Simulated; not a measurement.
hypothetical HfO$_{2}$ (CdI2 type)

```
HfO2
1.0
    3.22655     0.00000     0.00000
   -1.61327     2.79427     0.00000
    0.00000     0.00000     4.55615
Hf O
1 2
Direct
  0.00000   0.00000   0.00000
  0.33333   0.66667   0.21085
  0.66667   0.33333   0.78915
```

The relaxed cell is deformed in two ways at once: its volume V is scaled, and at that volume it is stretched along z (the c axis of the conventional cell) so that c/a changes. Fractional atomic positions are held.

These are r2SCAN+rVV10 (plane waves to 500 eV, PAW, scalar-relativistic) values and carry that method's errors. k mesh 12×12×7 (Γ-centred), Fermi-Dirac smearing 0.05 eV. The energy includes the smearing's −TS. As the atoms are clamped, bonds stretch with the cell, which overstates energies and stresses. HfO2 is run without spin polarisation. HfO2 was placed on the CdI2 prototype; in this space group it isn't among the measured cells at hand, so it is a hypothetical phase, unless it forms under other conditions; the measured ambient cells at hand have space group No. 14 or 225. HfO2 was relaxed with its symmetry unable to fall. Spin-orbit coupling is left out, though Hf is heavy.

Changes of ΔE (eV/atom) from the point V/V₀ = 1.000, (c/a)/(c/a)₀ = 1.000 when one coordinate moves alone (two changes are said to add if the coupling is within 5 % of the smaller one, nearly so within 20 %):

```json
[
 {"point": "V/V₀ = 1.000, (c/a)/(c/a)₀ = 0.920", "change": "0.03339"},
 {"point": "V/V₀ = 1.000, (c/a)/(c/a)₀ = 0.947", "change": "0.01453"},
 {"point": "V/V₀ = 1.000, (c/a)/(c/a)₀ = 0.973", "change": "0.00356"},
 {"point": "V/V₀ = 0.920, (c/a)/(c/a)₀ = 1.000", "change": "0.06510"},
 {"point": "V/V₀ = 0.947, (c/a)/(c/a)₀ = 1.000", "change": "0.02755"},
 {"point": "V/V₀ = 0.973, (c/a)/(c/a)₀ = 1.000", "change": "0.00657"},
 {"point": "V/V₀ = 1.027, (c/a)/(c/a)₀ = 1.000", "change": "0.00598"},
 {"point": "V/V₀ = 1.053, (c/a)/(c/a)₀ = 1.000", "change": "0.02289"},
 {"point": "V/V₀ = 1.080, (c/a)/(c/a)₀ = 1.000", "change": "0.04932"},
 {"point": "V/V₀ = 1.000, (c/a)/(c/a)₀ = 1.027", "change": "0.00345"},
 {"point": "V/V₀ = 1.000, (c/a)/(c/a)₀ = 1.053", "change": "0.01349"},
 {"point": "V/V₀ = 1.000, (c/a)/(c/a)₀ = 1.080", "change": "0.02977"}
]
```

Question: Do the two effects add at V/V₀ = 0.947, (c/a)/(c/a)₀ = 0.947? Give the computed change.

Answer: The sum of the single changes is 0.02755 + (0.01453) = 0.04208; the calculation gives 0.01958, so the coupling contributes -0.02250 (over 20 % of the smaller single change, not additive).

Question: Do the two effects add at V/V₀ = 1.080, (c/a)/(c/a)₀ = 1.027? Give the computed change.

Answer: The sum of the single changes is 0.04932 + (0.00345) = 0.05277; the calculation gives 0.03936, so the coupling contributes -0.01341 (over 20 % of the smaller single change, not additive).

Question: Do the two effects add at V/V₀ = 0.973, (c/a)/(c/a)₀ = 0.973? Give the computed change.

Answer: The sum of the single changes is 0.00657 + (0.00356) = 0.01013; the calculation gives 0.00479, so the coupling contributes -0.00534 (over 20 % of the smaller single change, not additive).

(A scan under strain: stresses follow from slopes of the energy per volume, elastic moduli from its curvatures.)
